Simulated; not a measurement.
## TiGeN₄Si as a free-standing sheet: computed properties

TiGeN4Si:
```xyz
7
Lattice="2.9837 0.0000 0.0000 -1.4919 2.5840 0.0000 0.0000 0.0000 40.0000" Properties=species:S:1:pos:R:3 pbc="T T F"
N      1.4919     0.8613    16.5623
Si     0.0000     0.0000    17.0373
N      0.0000     0.0000    18.7759
Ti     0.0000     1.7227    19.8837
N      1.4919     0.8613    20.9762
Ge     1.4919     0.8613    22.8255
N      0.0000     0.0000    23.4377
```
Free-standing layer in the xy plane with vacuum along z and no interaction between images.

Method: plane-wave PAW r²SCAN+D4. Lattice and atoms are relaxed at this level; other levels are named.

### Structure

- In-plane lattice = a = 2.984 Å
- Distance between the outermost nuclei = 6.88 Å

### Electronic structure

- Band gap = 1.05 eV (indirect)
- Valence-band maximum = at Γ
- Conduction-band minimum = at M
- Ionisation potential (Kohn–Sham) = 6.42 from the upper, 6.24 eV from the lower vacuum level
- Electron affinity (Kohn–Sham) = 5.37 from the upper, 5.19 eV from the lower vacuum level
- Electron effective mass, in the valley at M = 0.31 along x, 1.9 along y (mₑ), for the M point that lies along y from Γ
- Hole effective mass, in the valley at Γ = band 1: 0.62 mₑ; band 2: 0.26 mₑ
- Hole effective mass with spin–orbit coupling, in the valley at Γ = 0.37 mₑ
- Step of the vacuum level across the layer = 0.18 eV
- Gap with spin–orbit coupling = 1.04 eV
- HSE06 gap on the r²SCAN+D4 cell = 1.77 eV

Space group P3m1 (Janus MA2Z4-type). The layer was typed in or built on a layer type; whether it exists free-standing was not checked. The r²SCAN+D4 relaxation kept the symmetry of its start; whether a distortion lowers the energy is not shown. The run is not spin-polarised. Scalar-relativistic: spin–orbit coupling is off unless named, which matters more the heavier the elements.

Potentials: the later of the program's two PAW sets.
